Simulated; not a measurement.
An input:

Input:
```yaml
crystal:
  lattice:
    - [0.0, 3.2566779441, 3.2566779441]
    - [3.2566779441, 0.0, 3.2566779441]
    - [3.2566779441, 3.2566779441, 0.0]
  atoms:
    - { symbol: Te, position: [0.25, 0.25, 0.25] }
    - { symbol: Hg, position: [0.0, 0.0, 0.0] }
kpoints:
  mp_grid: { grid: [6, 6, 6] }
hamiltonian:
  xc: hse06
  pseudopotentials: { kind: paw }
scf:
  occupations: { method: gaussian, width: 0.01 }
relax:
  f_tol: 0.01
  max_steps: 60
  cell: { stress_tol: 0.016 }
output: { eigenvalues: true }
```

Task: How many symmetry operations and irreducible k-points will the run report?

Result: 24 operations, 16 of 216 k-points.

Task: With a cutoff of 420 eV, how many plane waves at Γ?

Result: 1363.

It took roughly 8 core-minutes on shared server cores.

Space group F-43m (zinc blende). The HSE06 relaxation kept the symmetry of its start. Scalar-relativistic: spin–orbit coupling is off unless named, which matters more the heavier the elements.

Potentials: the later of the program's two PAW sets.

The program is a plane-wave DFT code.
